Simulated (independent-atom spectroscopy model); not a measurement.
Simulated: angle-resolved photoelectron peak ratio of a uniform film on a substrate, with effective attenuation lengths from TPP-2M inelastic mean free paths (nominal band gaps) corrected for elastic scattering by the single-scattering albedo, Dirac-Hartree-Slater cross sections, magic-angle geometry in the dipole approximation. Angles are from the surface normal. Film WO₃ (6.94 g/cm³) on GaN (6.15 g/cm³), photon energy 1253.6 eV, peaks O 1s (film) and Ga 3p3/2 (substrate).

Attenuation lengths: 1.17 nm for the film peak in the film, 1.68 nm for the substrate peak in the film and 1.76 nm in the substrate.

Problem. The model is R = R∞·[1 − exp(−d/(L_f cos θ))]/exp(−d/(L_s cos θ)), with L_f and L_s the lengths of the film and substrate peaks in the film, and R∞ = 1.202 the ratio of the two bulk signals. How thick is the film?

```csv
emission angle (°),film/substrate ratio
0,0.441
10,0.449
20,0.472
30,0.516
40,0.590
45,0.645
50,0.718
55,0.817
```

Solution. d = 0.40 nm. At normal emission 1 − exp(−d/L_f) = 0.290 and exp(−d/L_s) = 0.789, which gives R ≈ 0.441.
